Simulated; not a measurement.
Level of theory: DFT PBE, scalar-relativistic, plane waves, PAW. Cutoff 420 eV, Γ-centred meshes of about 0.25 Å⁻¹ or finer for metals and 0.3 Å⁻¹ for insulators (2π included), Gaussian smearing. No spin polarisation.

A search for Ga2AsSe4 relaxed 18 candidates briefly (structure types from databases with the species swapped, cells proposed by chemical analogy and random cells on Wyckoff sites, of up to 14 atoms) and refined the best few.

Energies over the elements count from the elements' standard structures at the same level, with no fitted energy shifts.

Q: What is the best cell found for Ga2AsSe4?

A: Space group P-3m1 (No. 164), trigonal, a = 3.861 Å, c = 29.987 Å. Around Ga on its first site lie 1 Se at 2.35 Å and 3 Se at 2.50 Å; around Ga on its second site lie 1 Ga at 2.46 Å and 3 Se at 2.51 Å; As is surrounded by 6 Se at 2.66–2.78 Å; Se on its first site is surrounded by 3 Ga at 2.50 Å; Se on its second site has 1 Ga at 2.35 Å and 3 As at 2.78 Å; 2 more sites not described. It came from a cell proposed by chemical analogy (P-3m1). The next of the refined candidates lies 88 meV/atom higher. Its energy over the elements is −0.391 eV/atom, and it has a gap of 0.28 eV on the mesh. Its phonons weren't computed.

```
Ga As Se
1.0
     3.86148    0.00000    0.00000
    -1.93074    3.34414    0.00000
     0.00000    0.00000   29.98664
Ga As Se
4 2 8
Direct
  0.66667 0.33333 0.74444
  0.00000 0.00000 0.04106
  0.00000 0.00000 0.95894
  0.33333 0.66667 0.25556
  0.00000 0.00000 0.61055
  0.00000 0.00000 0.38945
  0.00000 0.00000 0.78224
  0.66667 0.33333 0.66594
  0.33333 0.66667 0.56234
  0.33333 0.66667 0.07935
  0.66667 0.33333 0.92065
  0.00000 0.00000 0.21776
  0.33333 0.66667 0.33406
  0.66667 0.33333 0.43766
```

It is the lowest that this search found, not a proven ground state; larger cells weren't tried, and a mixture of other phases may lie lower. No dispersion correction is applied, so the spacing and binding between layers, chains or molecules are poorly described. Kohn–Sham gaps at this level usually fall short of measured ones. The reference forms of As and Se are held partly by dispersion forces, which this level lacks. Small gaps are read on the mesh alone, and bands can cross between its points. The runs of the search kept here took about 250 CPU minutes on Intel(R) Xeon(R) Platinum 8375C CPU @ 2.90GHz (Ice Lake), a shared host. Some types were kept out of the candidates beforehand, so the set may lack a known form.
